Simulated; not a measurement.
Input file of a DFT run on Ac2S with the program:

```yaml
crystal:
  lattice:
    - [4.1237606285, 0.0, 0.0]
    - [-2.0618803143, 3.5712814634, 0.0]
    - [0.0, 0.0, 7.1795950616]
  atoms:
    - { symbol: Ac, position: [0.3333333333, 0.6666666667, 0.2537072722] }
    - { symbol: Ac, position: [0.6666666667, 0.3333333333, 0.7462927278] }
    - { symbol: S, position: [0.0, 0.0, 0.0] }
basis:
  ecutwfc: 600
  ecutrho_ratio: 5
kpoints:
  mp_grid: { grid: [8, 8, 4] }
hamiltonian:
  xc: pbesol
scf:
  occupations: { method: gaussian, width: 0.05 }
output:
  forces: true
  stress: true
  eigenvalues: true
relax:
  f_tol: 0.01
  max_steps: 40
  cell: { stress_tol: 0.1, fix: [volume] }
```

The structure was built from a prototype; whether the compound forms in it isn't claimed.

Problem. Before reading the output: what should come out?

Solution. Energy lowered by 1.1 meV/atom, pressure 0.2 GPa, gap on the mesh zero (metallic) (PBEsol, scalar-relativistic).

Output, machine lines left out:

```
Pseudopotentials: kind: paw
Pseudopotential: Ac, paw, valence charge 21, recommended cutoff 590 eV (normal), Ac.paw
Pseudopotential: S, paw, valence charge 6, recommended cutoff 420 eV (normal), S.paw
Crystal: 3 atoms, lattice volume = 105.735 Å³
Basis set: ecut = 600 eV, 3491 PW (Γ), exchange–correlation on 80×80×144 points (8 copies of the dense FFT grid, shifted against one another)
Bands: 29, of which v1, the nominal top of the filled ones, is band 24 counted from 1 (23 counted from 0)
Symmetry: 12 space group operations
Space group: P-3m1 (ITA 164), of the structure as read, at distance tolerance 4.7e-5 Å
k-points: 35 of 256
Initial density: superposition of atomic densities (chi_scale 0.1, normalization cell, long waves kept (reshape's long-wave potential 0.12 eV rms))
Initial wavefunctions: pseudopotential atomic-orbital guess
Functional: x = pbesol(κ = 0.804, μ = 0.12346), c = pbesol(β = 0.046)
```

SCF trace (energy estimate counted from the last row; the run made several SCF loops, for ionic steps, more bands or searches for a lower state, numbered loop.iteration):
| iteration | ΔE (eV) | density residual (eV) |
| --- | --- | --- |
| 1.1 | -1.157 | 6.14e0 |
| 1.2 | -0.016 | 6.11e-2 |
| 1.3 | -2.5e-03 | 2.64e-2 |
| 1.4 | 3.2e-03 | 8.08e-4 |
| 1.5 | 3.2e-03 | 3.68e-5 |
| 1.6 | 3.3e-03 | 2.02e-6 |
| 1.7 | 3.3e-03 | 1.12e-7 |
| 1.8 | 3.3e-03 | 6.05e-9 |
| 2.1 | -2.9e-03 | 1.64e-2 |
| 2.2 | -1.4e-03 | 7.95e-3 |
| 2.3 | 1.4e-04 | 1.49e-4 |
| 2.4 | 2.2e-04 | 7.01e-6 |
| 2.5 | 2.2e-04 | 2.93e-7 |
| … | … | … |
| 5.2 | -2.0e-06 | 1.06e-8 |
| 5.3 | 0.000 | 8.63e-10 |
| 5.4 | 0.000 | 2.14e-10 |
| 5.5 | 0.000 | 1.75e-11 |

```
SCF converged after 5 iterations
Free energy (F): -32605.271152 eV
E sigma→0 (E₀):  -32605.268564 eV
Entropy (-TS):   -0.005177 eV (-1.726 meV/atom)
Fermi energy:    12.172624 eV
--- Per-component energies (eV) ---
  E_band       = -1291.172078
  E_kinetic    = 901.078161
  E_local      = -7082.106603  (includes V_loc(G=0)·N_el)
  E_nonlocal   = 1296.314723
  E_hartree    = 2504.181645
  E_xc         = -1323.772221
  E_vxc        = -535.171791  (∫ρ·V_xc dr)
  E_paw        = -23542.304973  (= ΣΔE_a)
  E_vpaw       = -879.651080  (= ΣTr[D̂ρ^β])
  E_aug_tail   = 0.001311  (compensation charges beyond the density's cutoff)
  E_ewald      = -5359.195585
  E_core_change = 0.537567  (= ΣΔE_core)
  E_smearing   = -0.005177  (= −TS)
--- Forces (eV/Å), atoms counted from 1 ---
  atom   1  Ac     0.00000000     0.00000000     0.00007864
  atom   2  Ac     0.00000000     0.00000000    -0.00007864
  atom   3  S      0.00000000     0.00000000     0.00000000
--- Stress (GPa, compression-positive) ---
        0.249363       0.000000       0.000000
        0.000000       0.249363       0.000000
        0.000000       0.000000       0.248603
  P = ⅓ Tr σ = 0.2491 GPa (2.491 kbar)
--- Relaxed structure (4 steps of the walk, 4 accepted, 1 SCFs on fresh bases) ---
  F+E_penalty+E_count = -32605.27115210 eV   max|allowed force component| = 7.864e-5 eV/Å   (the final SCF, on the basis selected at the relaxed cell)
  cell:  # Å, volume = 105.7347 Å³
    - [4.14779, 0.00000, 0.00000]
    - [-2.07389, 3.59209, 0.00000]
    - [0.00000, 0.00000, 7.09666]
  atoms:
    - { symbol: Ac, position: [0.33333, 0.66667, 0.25163] }
    - { symbol: Ac, position: [0.66667, 0.33333, 0.74837] }
    - { symbol: S, position: [0.00000, 0.00000, 0.0] }
```

It took roughly 60 core-seconds on a shared host.

Total energies depend on the potentials used, so only differences within one code and one set of settings carry meaning.

 Scalar-relativistic only: spin–orbit splittings of the heavy atoms' levels are missing.
